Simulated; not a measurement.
Ge:
```xyz
6
Lattice="5.6514 0.0000 0.0000 0.0000 5.6514 0.0000 0.0000 0.0000 31.0000" Properties=species:S:1:pos:R:3 pbc="T T F"
Ge     0.0000     0.0000    15.5000
Ge     2.8257     2.8257    15.5000
Ge     0.8811     3.7068    16.7983
Ge     4.7703     1.9446    16.7983
Ge     3.7068     4.7703    14.2017
Ge     1.9446     0.8811    14.2017
```
Free-standing layer in the xy plane with vacuum along z and no interaction between images.

Relaxed with PBE. Special points in fractions of this cell's reciprocal vectors: M (0.500, 0.500, 0.000); Γ (0.000, 0.000, 0.000); X (0.000, 0.500, 0.000).

### Question
List the band energies nearest the Fermi level at these points for PBE (plane waves, PAW).

### Answer
In eV from the Fermi level; about four levels below and three above (degenerate sets whole), none deeper than 8.9 eV; points with the same levels are listed once.

| k | below | above |
|---|---|---|
| M | -2.83 -2.83 -0.64 -0.64 | 0.03 0.03 0.09 0.09 |
| Γ | -2.15 -2.15 -1.87 -0.46 -0.09 | 0.02 0.02 2.19 |
| X | -1.44 -1.44 -1.02 -1.02 | 0.93 0.93 2.87 2.87 |

Space group P-42_1m (buckled pentagonal (penta-graphene)-type). The layer was typed in or built on a layer type; whether it exists free-standing was not checked. Symmetry was held in the PBE relaxation; whether a distortion lowers the energy is not shown. Spin–orbit coupling is left out wherever it is not named.

Potentials: the later of the program's two PAW sets.
